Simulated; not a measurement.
Here is the system:

KNbO₃ (cubic perovskite)

```xyz
5
Lattice="4.0266 0.0000 0.0000 0.0000 4.0266 0.0000 0.0000 0.0000 4.0266" Properties=species:S:1:pos:R:3 pbc="T T T"
K      0.0000     0.0000     0.0000
Nb     2.0133     2.0133     2.0133
O      0.0000     2.0133     2.0133
O      2.0133     2.0133     0.0000
O      2.0133     0.0000     2.0133
```

Scan: atom 1 (K, nearest neighbour O at 2.847 Å; its periodic images, 4.0 Å or more away, move with it) is displaced along Cartesian [110], direction (0.707, 0.707, 0.000) in Cartesian axes, by s. The other atoms stay.

Level of theory: PBE (plane waves to 420 eV, PAW, scalar-relativistic). k mesh 7×7×7 (Γ-centred), Fermi-Dirac smearing 0.05 eV. Energies are smeared free energies. KNbO3 is run without spin polarisation. KNbO3 was relaxed with its symmetry unable to fall. The PAW data are the program's earlier set. This is a high-temperature form of KNbO3. The zero of ΔE is the undisplaced structure.

The scan covers s from -0.570 to 0.570 Å in 11 points.

### Question
Is the energy the same for equal positive and negative displacements?

### Answer
Even: the same for both signs. With its periodic images moving along, the atom's site symmetry in this cell is m-3m.

### Question
What force acts on the atom along the line at s = -0.570 Å?

### Answer
3.30 eV/Å.

### Question
What is the energy change at s = 0.570 Å?

### Answer
757 meV/cell.

### Question
What is the force constant k = d²E/ds² of this move at s = 0?

### Answer
3.63 eV/Å².

(For displaced atoms, the force is minus the slope of the energy, and its curvature is a force constant, which sets phonon frequencies.)
